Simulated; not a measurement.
Relaxed candidate structures of InSe:

A. P6₃mc (No. 186), hP4, wurtzite type; a = 4.131 Å, b = 4.131 Å, c = 8.523 Å, α = 90.00°, β = 90.00°, γ = 120.00°; In 2b (0.333, 0.667, 0.019); Se 2b (0.333, 0.667, 0.356); non-magnetic

B. P3m1 (No. 156), hP8; a = b = 4.080 Å, c = 17.486 Å, α = β = 90.00°, γ = 120.00°; Se 1b (0.333, 0.667, 0.687); In 1c (0.667, 0.333, 0.166); In 1c (0.667, 0.333, 0.326); In 1b (0.333, 0.667, 0.832); Se 1b (0.333, 0.667, 0.095); In 1c (0.667, 0.333, 0.594); Se 1c (0.667, 0.333, 0.901); Se 1b (0.333, 0.667, 0.397); non-magnetic

C. P6₃/mmc (No. 194), hP8; a = b = 4.0430 Å, c = 17.4329 Å, α = β = 90.00°, γ = 120.00°; In 4f (0.333, 0.667, 0.170); Se 4f (0.667, 0.333, 0.098); non-magnetic

D. F-43m (No. 216), cF8, zinc blende type; a = b = c = 6.5144 Å, α = β = γ = 90.00°; Se 4d (0.750, 0.750, 0.750); In 4a (0.000, 0.000, 0.000); non-magnetic

E. P1 (No. 1), aP8; a = b = 4.1418 Å, c = 17.4185 Å, α = 89.98°, β = 89.96°, γ = 60.01°; close to P6₃mc at 0.1 Å; In 1a (0.012, 0.165, 0.986); In 1a (0.678, 0.832, 0.486); In 1a (0.679, 0.831, 0.749); In 1a (0.012, 0.165, 0.249); Se 1a (0.012, 0.165, 0.841); Se 1a (0.678, 0.832, 0.341); Se 1a (0.345, 0.499, 0.554); Se 1a (0.345, 0.498, 0.054); non-magnetic

Q: Put the candidates in order of energy per atom, lowest first, for r2SCAN (plane waves to 500 eV, PAW, scalar-relativistic).

A: C (reference, the lowest among the structures calculated here), B (+68 meV/atom), E (+137 meV/atom), A (+0.27 eV/atom), D (+0.34 eV/atom)

Q: Give each candidate's band gap.

A: No gap: A, D. B: 0.59 eV (no spin-orbit coupling); C: 0.95 eV (no spin-orbit coupling); E: 0.68 eV (no spin-orbit coupling).

 1 generated cell of layers, chains or molecules, poorly bound without dispersion, is left out. Each run could gain symmetry but not lose that of its start, so entries can be saddle points. From databases, or of a type measured for this composition: P6₃/mmc, hP8, non-magnetic; the others are generated cells (placed on structure types, drawn at random, substituted or restacked) that were not matched to a known phase here. Each structure is listed in the lowest spin state found for it. Energies are at zero temperature and pressure, without zero-point motion. The runs use different k-meshes, so differences are rounded accordingly. No spin polarisation in the result. Without a van der Waals term the distances between weakly bound units are poorly fixed.
